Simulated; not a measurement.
BAs (zinc blende, space group No. 216) at seven volumes, PBE in a plane-wave PAW code, scaled uniformly. One row is withheld.

```
V (Å³/atom)  P (GPa)  gap on the k-mesh (eV)
-----------  -------  ----------------------
12.652         15.05                    1.11
13.069          9.25                    1.14
13.486          4.27                    1.17
13.903          0.01                    1.20
14.320         -3.64                    1.23
14.738             ?                       ?
15.155         -9.45                    1.28
```

Question: Fit the shown pressures and predict the withheld one.

Answer: P = (3/2)B₀(x^(7/2) − x^(5/2))[1 + (3/4)(B′ − 4)(x − 1)] with x = (V₀/V)^(2/3). Least squares on the six rows gives V₀ = 13.904 Å³/atom, B₀ = 131 GPa, B′ = 4.14. At V = 14.738, x = 0.9619 and P = -6.77 GPa. The run itself gave -6.78 GPa.

Question: Do the same for the gap.

Answer: A parabola in y = ln(V/V₀) gives E_g = 1.20 + (0.9)y + (0)y² eV; at y = 0.0583 that is 1.25 eV. The run gave 1.26 eV.

Space group F-43m (zinc blende). The cell was relaxed with PBE under the symmetry of its start. The volume moved by 20 % from the start of the relaxation. Scalar-relativistic: spin–orbit coupling is off unless named, which matters more the heavier the elements.

Potentials: the later of the program's two PAW sets.
